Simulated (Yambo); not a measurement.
Yambo run on SiO2 (space group Fd-3m, No. 227). The wavefunctions are PBEsol (pw.x of Quantum ESPRESSO, ONCV potentials, scalar-relativistic) ones on a 4×4×4 mesh (16 occupied bands); a = b = c = 5.232 Å, α = β = γ = 60.00°.

Yambo input:

```
rim_cut
gw0
dyson
el_el_corr
HF_and_locXC
ppa
em1d
RandQpts= 1000000
RandGvec= 1 Ry
EXXRLvcs= 84 Ry
VXCRLvcs= 336 Ry
Chimod= "HARTREE"
% BndsRnXp
 1 | 113 |
%
NGsBlkXp= 8 Ry
% LongDrXp
 1.0 | 1.0 | 1.0 |
%
PPAPntXp= 27.2114 eV
% GbndRnge
 1 | 113 |
%
GTermKind= "BG"
DysSolver= "n"
ExtendOut
% QPkrange
 1 | 1 | 16 | 17 |
 3 | 3 | 16 | 16 |
%
```

k points by index: 1 = Γ, 3 = L.

The o-*.qp file then holds:

```
#    K-point    Band    Eo [eV]    E [eV]    E-Eo [eV]    Vxc [eV]    Vnlxc [eV]    Sc|Eo [eV]    Sc|E [eV]    dSc/dw|Eo [eV]    Re(Z)    Im(Z)
#
    1    16    -0.005753    -1.951242    -1.945489    -20.08723    -26.06750    3.619424    4.034781    -5.809242    0.824071    -0.001002
    1    17    5.574219    6.517848    0.943629    -8.167600    -4.496207    -2.612829    -2.727764    -3.314142    0.891430    -0.693515E-3
    3    16    0.000000    -1.926183    -1.926183    -20.10174    -26.08484    3.645519    4.056918    -5.811550    0.824014    -0.001001
```
(The two width columns are left out.) Convergence of these settings isn't established.

Geometry of the Materials Project entry, not relaxed at this level.

This is not the ordinary phase of the substance.
